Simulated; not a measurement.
Is this Na₂Hg stable against decomposition?

These are results of DFT PBE, scalar-relativistic, plane waves, PAW, not measurements. Settings: cutoff 420 eV, Γ-centred meshes spaced at most about 0.3 Å⁻¹, and about 0.25 Å⁻¹ or finer for metals (2π included), Gaussian smearing. No spin polarisation.

The zero of energy is the elements' standard structures at the same level; no fitted shifts are applied. The references include crystalline Hg.

These are static total energies at zero pressure. Spin–orbit coupling, which can matter for Hg, is left out.

The competitors are the elements and 6 reference phases of this chemical system (from databases or known types: Na3Hg, Na3Hg2, Na8Hg3, NaHg, NaHg2, NaHg3), relaxed at the same level; other known phases may be missing.

The candidate was reached from: random cell.

```
Na Hg
1.0
     3.62192    0.00000    0.00000
    -1.81096    3.13667    0.00000
     0.00000    0.00000    8.12399
Na Hg
2 1
Direct
  0.33333 0.66667 0.69107
  0.66667 0.33333 0.30893
  0.00000 0.00000 0.00000
```

The lowest competing mixture at this composition:

```json
{"phase": "Na3Hg2", "space group": "P4_2/mnm (No. 136)", "source": "Materials Project", "share of atoms": "0.4762", "ΔE_f (eV/atom)": "-0.232"}
{"phase": "Na8Hg3", "space group": "R-3c (No. 167)", "source": "Materials Project", "share of atoms": "0.5238", "ΔE_f (eV/atom)": "-0.179"}
```

Question: What are the hull's energy here, the candidate's formation energy and its margin?

Answer: The hull lies at -0.204 eV/atom, the weighted sum of the last column. The candidate has -0.118 eV/atom, which is 86 meV/atom above it. The candidate matches no cell in the subsets of the Crystallography Open Database and the Materials Project at hand. It is metastable at best. Whether it is a true minimum wasn't tested by phonons.
